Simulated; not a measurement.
Relaxed Na2Se (anti-fluorite):

```
Na2Se
1.0
    0.00000     3.39131     3.39131
    3.39131     0.00000     3.39131
    3.39131     3.39131     0.00000
Na Se
2 1
Direct
  0.25000   0.25000   0.25000
  0.75000   0.75000   0.75000
  0.00000   0.00000   0.00000
```

In this cell atom 2 (Na, nearest neighbour Se at 2.937 Å; its periodic images, 4.8 Å or more away, move with it) is moved by u·(1.000, 0.000, 0.000) + v·(0.000, 0.000, 1.000); the rest is frozen.

These are r2SCAN (plane waves to 500 eV, PAW, scalar-relativistic) values and carry that method's errors. k mesh 7×7×7 (Γ-centred), Fermi-Dirac smearing 0.05 eV. E stands for the smeared free energy. Stress and pressure are positive under compression. Na2Se was relaxed with its symmetry unable to fall. ΔE is measured from the undisplaced structure. Axes are in Å.

ΔE (meV/cell), with u across and v down:

```
v \ u   -0.440  -0.220  0.000  0.220  0.440
------  ------  ------  -----  -----  -----
-0.440     464     267    202    267    464
-0.220     267     104     50    104    267
0.000      202      50      0     50    202
0.220      267     104     50    104    267
0.440      464     267    202    267    464
```

P (GPa), with u across and v down:

```csv
v \ u,-0.440,-0.220,0.000,0.220,0.440
-0.440,2.18,1.28,0.97,1.28,2.18
-0.220,1.28,0.51,0.25,0.51,1.28
0.000,0.97,0.25,0.00,0.25,0.97
0.220,1.28,0.51,0.25,0.51,1.28
0.440,2.18,1.28,0.97,1.28,2.18
```

What the scan shows:

| Item | Value |
|---|---|
| Principal force constants in the plane (five-point differences of the forces) | 2.1 eV/Å², isotropic |
| Centre of the map | a minimum |
| Lowest place on the grid | u = 0.000 Å, v = 0.000 Å (0 meV/cell) |
| Highest place on the grid, met at several equal points | u = -0.440 Å, v = -0.440 Å; u = 0.440 Å, v = -0.440 Å; u = -0.440 Å, v = 0.440 Å; u = 0.440 Å, v = 0.440 Å (464 meV/cell) |

(A displaced cell: forces are minus the slopes of the energy, force constants its curvatures, and phonons follow from these.)
